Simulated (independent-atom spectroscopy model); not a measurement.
Calculated: angle-resolved photoelectron peak ratio of a uniform film on a substrate, with effective attenuation lengths from TPP-2M inelastic mean free paths (nominal band gaps) corrected for elastic scattering by the single-scattering albedo, Dirac-Hartree-Slater cross sections, magic-angle geometry in the dipole approximation. Angles are from the surface normal. Film CoSi₂ (4.64 g/cm³) on Al₂O₃ (3.95 g/cm³), photon energy 5414.7 eV, peaks Si 1s (film) and Al 1s (substrate).

Attenuation lengths: 5.06 nm for the film peak in the film, 5.41 nm for the substrate peak in the film and 6.94 nm in the substrate.

Q: The model is R = R∞·[1 − exp(−d/(L_f cos θ))]/exp(−d/(L_s cos θ)), with L_f and L_s the lengths of the film and substrate peaks in the film, and R∞ = 0.9994 the ratio of the two bulk signals. How thick is the film?

```csv
emission angle (°),film/substrate ratio
0,0.239
10,0.243
20,0.256
30,0.281
40,0.322
45,0.353
50,0.394
55,0.449
```

A: d = 1.1 nm. At normal emission 1 − exp(−d/L_f) = 0.195 and exp(−d/L_s) = 0.816, which gives R ≈ 0.239.
